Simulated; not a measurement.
A starting guess for Hf₂C:

```
CELL_PARAMETERS angstrom
      4.53581     0.00000     0.00000
      0.00000     4.53581     0.00000
      0.00000     0.00000     6.92094
ATOMIC_POSITIONS crystal
  Hf 0.00000 0.00000 0.00000
  Hf 0.50000 0.50000 0.00000
  Hf 0.50000 0.00000 0.27000
  Hf 0.00000 0.50000 0.73000
  C  0.50000 0.00000 0.70000
  C  0.00000 0.50000 0.30000
```

Task: What pressure and largest force component does DFT-r²SCAN with PAW potentials find here?

Result: -15.6 GPa and 4.94 eV/Å.

Task: Cell and atoms are relaxed under the start's symmetry. What changes?

Result: The volume shrinks by 37.4 % and the energy changes by -1826 meV/atom; space group P4/nmm. Structure at the end of this first relaxation, on a coarse k-mesh:
```
CELL_PARAMETERS angstrom
      3.59545     0.00000     0.00000
      0.00000     3.59545     0.00000
      0.00000     0.00000     6.89453
ATOMIC_POSITIONS crystal
  Hf 0.00000 0.00000 0.00000
  Hf 0.50000 0.50000 0.00000
  Hf 0.50000 0.00000 0.36988
  Hf 0.00000 0.50000 0.63012
  C  0.50000 0.00000 0.72650
  C  0.00000 0.50000 0.27350
```

A made-up cell: these elements were put on the sites of a structure type; neither database checked (COD, Materials Project) lists it. Its standing as an ambient phase is unchecked. The cell was relaxed with r²SCAN under the symmetry of its start; whether a distortion lowers the energy is not shown. The run is not spin-polarised. Scalar-relativistic: spin–orbit coupling is off unless named, which matters more the heavier the elements.

Potentials: the earlier of the program's two PAW sets. The files were generated under PBE; for other functionals the program regenerates the frozen cores, and for LDA and PBEsol the local potential too.
